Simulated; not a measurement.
A starting guess for BP:

```
CELL_PARAMETERS angstrom
      2.55821     0.00000     0.00000
      0.00000     2.55821     0.00000
      0.00000     0.00000     2.55821
ATOMIC_POSITIONS crystal
  B  0.00000 0.00000 0.00000
  P  0.50000 0.50000 0.50000
```

**Question.** What pressure does DFT-PBE with PAW potentials find here?

**Answer.** 33.8 GPa.

**Question.** Cell and atoms are relaxed under the start's symmetry. What changes?

**Answer.** The volume grows by 19.7 % and the energy changes by -152 meV/atom; space group Pm-3m. Structure at the end of this first relaxation, on a coarse k-mesh:
```
CELL_PARAMETERS angstrom
      2.71659     0.00000     0.00000
      0.00000     2.71659     0.00000
      0.00000     0.00000     2.71659
ATOMIC_POSITIONS crystal
  B  0.00000 0.00000 0.00000
  P  0.50000 0.50000 0.50000
```

The cell is a constructed one: a structure type filled with these elements; neither database checked (COD, Materials Project) lists it. It is not the phase usual at ambient conditions (space group No. 216). The PBE relaxation kept the symmetry of its start; whether a distortion lowers the energy is not shown.

Potentials: the later of the program's two PAW sets.
